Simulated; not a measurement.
Problem. Name crystals whose computed values (the unnamed program at the PBE level (PAW)) fall in these windows: gap (eV) 0.29 to 0.39; electron conductivity mass (mₑ) 0.24 to 0.29; B₀ by P(V) fit (GPa) 39 to 52.

Solution. 

```
crystal                                                gap (eV)  electron conductivity mass (mₑ)  B₀ by P(V) fit (GPa)
-----------------------------------------------------  --------  -------------------------------  --------------------
CaAlSiH, P3m1 (Ca on 1a, Al on 1c, Si on 1b, H on 1c)      0.35                             0.26                  47.2
```
Others may fit too.

Standing as an ambient phase not checked: CaAlSiH, P3m1 (Ca on 1a, Al on 1c, Si on 1b, H on 1c). The cell was relaxed under the symmetry of its start.

Potentials: the later of the program's two PAW sets.
